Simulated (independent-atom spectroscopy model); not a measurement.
MnPt₃: calculated X-ray and electron spectroscopy data

Density 17.963 g/cm³ (from a cell in the Crystallography Open Database); formula mass 640 g/mol; mass fractions Mn 8.6 %, Pt 91.4 %.

**Electron mean free paths.** Computed with TPP-2M (inelastic) and free-atom Dirac partial waves (elastic, transport); the effective attenuation length for overlayers is L = λ(1 − 0.738 ω) with albedo ω = λ/(λ + λ_tr). The TPP-2M gap parameter is set to 0, which shortens the paths if the solid is an insulator. Both formulas are extrapolated above 2 keV.

TPP-2M valence count per formula unit: 37; free-electron plasmon energy 29.3 eV.

```csv
energy (eV),inelastic λ (nm),elastic (nm),transport (nm),albedo,attenuation length (nm)
100,0.394,0.178,0.728,0.351,0.292
300,0.579,0.316,1.41,0.291,0.455
354,0.636,0.351,1.48,0.300,0.496
1000,1.27,0.623,2.51,0.336,0.955
1400,1.63,0.731,3.45,0.321,1.24
4730,4.23,1.37,14.7,0.223,3.53
5000,4.42,1.41,15.8,0.219,3.71
8000,6.51,1.83,30.4,0.176,5.66
```

**Photon attenuation.** Computed as the mass-weighted sum of elemental attenuation coefficients from the Elam tables.

```
hν (keV)  μ/ρ (cm²/g)  half-value layer (mm)  photo (%)  coherent (%)  incoherent (%)
   8.048        202.0                0.00191       97.3           2.6             0.0
    20.5        66.71                0.00578       96.9           3.0             0.1
    26.5        34.16                 0.0113       95.6           4.2             0.2
      40        11.65                 0.0331       92.3           6.9             0.8
      41        10.92                 0.0353       92.1           7.1             0.9
      50        6.505                 0.0593       89.8           8.7             1.5
   59.54        4.139                 0.0932       87.2          10.4             2.5
   122.1        2.829                  0.136       91.8           4.6             3.6
     300       0.3404                   1.13       68.2           7.5            24.3
     356       0.2462                   1.57       60.8           7.5            31.7
```

**Electron-excited X-ray lines.** Simulated for a thin foil from relativistic binary-encounter-Bethe cross sections with tabulated yields, Coster-Kronig feeding and branching; no absorption or detector response. Only a fixed set of main lines is modelled (Kα, Kβ; from Sc Lℓ, Lη, Lα, Lβ1-4,6,15, Lγ1-3; from Gd Mα and Mβ, which are rough), and Siegbahn partners within 80 eV are merged at their weighted mean. Lines under 0.5 % are left out.

Conditions: 120 keV beam, spectrum up to 20 keV.

```
energy (keV)  assignment  relative intensity
       0.556       Mn Lℓ                 1.9
       0.568       Mn Lη                0.55
       0.637    Mn Lα1,2                14.2
       0.648      Mn Lβ1                 4.4
       0.720    Mn Lβ3,4                0.87
       2.050    Pt Mα1,2               100.0
       2.127       Pt Mβ                46.5
       5.895    Mn Kα1,2                20.8
       6.490    Mn Kβ1,3                 2.8
       8.266       Pt Lℓ                 2.9
       9.362      Pt Lα2                 5.9
       9.443      Pt Lα1                52.1
       9.975       Pt Lη                0.57
      10.840      Pt Lβ6                0.70
      10.854      Pt Lβ4                 2.7
      11.071      Pt Lβ1                21.0
      11.235      Pt Lβ3                 3.2
      11.248   Pt Lβ2,15                10.7
      12.942      Pt Lγ1                 4.1
      13.273      Pt Lγ2                0.68
      13.361      Pt Lγ3                0.85
```

**Photoelectron survey.** Simulated survey. Each area is atoms × Dirac-Hartree-Slater cross section × dipole angular factor (unpolarised light) × TPP-2M mean free path, with flat transmission and tabulated elemental binding energies, so there are no chemical shifts. The TPP-2M gap parameter is set to 0, which shortens the paths if the solid is an insulator. At this photon energy non-dipole terms are ignored and TPP-2M is extrapolated. Listed are full shells bound by more than 14 eV, with kinetic energy above 150 eV and area above 1 % of the strongest (a doublet is listed only if both partners pass the cuts on binding and kinetic energy, and then whole if its stronger partner passes 1 %); Auger lines and the 2s levels of N, O and F are left out, and shallow levels are bands in real solids.

Conditions: photon energy 2984.3 eV, 54.7° between source and analyser.

```tsv
binding energy (eV)	assignment	relative intensity
51.7	Pt 5p3/2	4.6
65.3	Pt 5p1/2	2.3
71.2	Pt 4f7/2	12.0
74.5	Pt 4f5/2	9.6
101.7	Pt 5s	2.1
314.6	Pt 4d5/2	35.6
331.6	Pt 4d3/2	25.5
519.4	Pt 4p3/2	23.8
609.1	Pt 4p1/2	10.8
638.7	Mn 2p3/2	4.7
649.9	Mn 2p1/2	2.5
725.4	Pt 4s	8.3
769.1	Mn 2s	4.3
2122.0	Pt 3d5/2	100.0
2202.0	Pt 3d3/2	66.5
```
